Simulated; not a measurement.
Given:

ZrO2:
```cif
data_O8Zr4
_chemical_formula_sum 'Zr4 O8'
_space_group_name_H-M_alt 'Pnma'
_space_group_IT_number 62
_space_group_name_Hall '-P 2ac 2n'
_cell_length_a 10.40298
_cell_length_b 3.48651
_cell_length_c 3.77177
_cell_angle_alpha 90.000
_cell_angle_beta 90.000
_cell_angle_gamma 90.000
loop_
_atom_site_label
_atom_site_type_symbol
_atom_site_symmetry_multiplicity
_atom_site_Wyckoff_symbol
_atom_site_fract_x
_atom_site_fract_y
_atom_site_fract_z
_atom_site_occupancy
Zr1 Zr 4 c 0.11983 0.25000 0.24876 1
O1 O 4 c 0.21595 0.75000 0.38700 1
O2 O 4 c 0.02746 0.25000 0.75882 1
```

This is the r²SCAN-relaxed structure.

All from DFT-r²SCAN with PAW potentials, unless another level is named. Predict the Bader charges.

Zr +2.69, O -1.36 to -1.34 e.

The first step of the workflow began from a Materials Project structure, measured or hypothetical; the Crystallography Open Database copy checked does not list it. It is not the phase usual at ambient conditions (space group No. 14). The r²SCAN relaxation kept the symmetry of its start; whether a distortion lowers the energy is not shown. No spin polarisation was allowed.

Potentials: the later of the program's two PAW sets.
